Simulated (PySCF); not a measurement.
C5H10 (SMILES CC1CCC1): properties at several levels of theory

| quantity | value | level | conditions |
|---|---|---|---|
| dipole moment | 0.11 D | M06-2X/def2-TZVP, PySCF | [1] |
| dipole moment | 0.12 D | PBE/def2-TZVP, PySCF | [1] |
| dipole moment | 0.12 D | PBE/def2-TZVP, PySCF | [2] |
| dipole moment | 0.11 D | PBE0/def2-TZVP, PySCF | [2] |
| highest occupied level | -9.51 eV | M06-2X/def2-TZVP, PySCF | [1] |
| highest occupied level | -6.97 eV | PBE/def2-TZVP, PySCF | [1] |
| highest occupied level | -7.00 eV | PBE/def2-TZVP, PySCF | [2] |
| highest occupied level | -8.32 eV | PBE0/def2-TZVP, PySCF | [2] |
| mean static polarisability | 59.0 bohr³ | M06-2X/def2-TZVP, PySCF | [1] |
| mean static polarisability | 61.3 bohr³ | PBE/def2-TZVP, PySCF | [2] |
| mean static polarisability | 61.5 bohr³ | PBE/def2-TZVP, PySCF | [1] |
| mean static polarisability | 59.4 bohr³ | PBE0/def2-TZVP, PySCF | [2] |
| orbital gap | 11.41 eV | M06-2X/def2-TZVP, PySCF | [1] |
| orbital gap | 7.46 eV | PBE/def2-TZVP, PySCF | [1] |
| orbital gap | 7.49 eV | PBE/def2-TZVP, PySCF | [2] |
| orbital gap | 9.62 eV | PBE0/def2-TZVP, PySCF | [2] |

[1] gas phase, geometry B3LYP-D3(BJ)/def2-SVP. [2] gas phase, geometry PBE0-D3(BJ)/def2-SVP.

Read each number with its level of theory.
